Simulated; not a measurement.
hypothetical BAs (space group Pnma)

```
BAs
1.0
    6.63806     0.00000     0.00000
    0.00000     3.43927     0.00000
    0.00000     0.00000     5.70976
B As
4 4
Direct
  0.66010   0.75000   0.90110
  0.83990   0.25000   0.40110
  0.33990   0.25000   0.09890
  0.16010   0.75000   0.59890
  0.33694   0.75000   0.89147
  0.16306   0.25000   0.39147
  0.66306   0.25000   0.10853
  0.83694   0.75000   0.60853
```

The slice is a (100) plane (indices of the conventional cell) through the point (0.663, 0.250, 0.108) (fractional), spanned by u = [010] and v = [001] in vectors of this cell: u (3.44 Å) and v (5.71 Å, at 90° to u). It covers one period; positions are fractions (u, v).

These are PBE (plane waves to 420 eV, PAW, scalar-relativistic) values and carry that method's errors. k mesh 5×10×6. These are valence fields of a PAW run, semicore shells included where kept as valence: close to a nucleus they are smooth pseudo fields. BAs was placed on the given prototype; in this space group it isn't among the measured cells at hand, so it is a hypothetical phase, unless it forms under other conditions; the measured ambient cells at hand have space group No. 216. BAs was relaxed with its symmetry unable to fall.

**Question.** What is the valence density on the shortest B–As line in this plane (2.09 Å), at its midpoint?

**Answer.** 0.76 e/Å³.

**Question.** What is the ELF at the midpoint of the shortest B–As line in this plane (2.09 Å)?

**Answer.** 0.86.

**Question.** The ELF has a maximum in the middle third of the B–As line. Where, and how high?

**Answer.** 0.89, 0.8 Å from B.

**Question.** Sketch the electrostatic potential energy of an electron, from the cell's mean on this plane as a map.

**Answer.** 
```
|xxxxxx000022xx220000xxxx|
|xxxxxx00xxxxxxxxxx00xxxx|
|xx000000xxxxxxxxxx000000|
|112233xxxxxxxxxxxxxx3322|
|777766xxxxxxxxxxxxxx6677|
|99887744xxxxxxxxxx447788|
|9999887733xxxxxx33778899|
|999999776644334466779999|
|999999775533223355779999|
|999999775522112255779999|
|999999775533223355779999|
|888888887755445577888888|
|778888888877777788888888|
|777788999988888899998877|
|556677889999999999887766|
|112244778899999988774422|
|xx0000337788998877330000|
|xxxxxx00447788774400xxxx|
|xxxxxx00227788772200xxxx|
|xxxxxxxx1166666611xxxxxx|
```
Scale: ten equal steps from -2.00 (start of '0') to 6.19 (end of '9'), in the order '0123456789'. Values: electrostatic potential energy of an electron, from the cell's mean, in eV. The map has 12 points along u (two characters each, u = 0 at the left) and 20 along v (v = 0 in the bottom row). Points within 0.9 Å of a nucleus are blanked (x), as the pseudised field means little there. Values under -2 eV are set to -2. The zero, the cell's mean, hangs on the PAW cores.
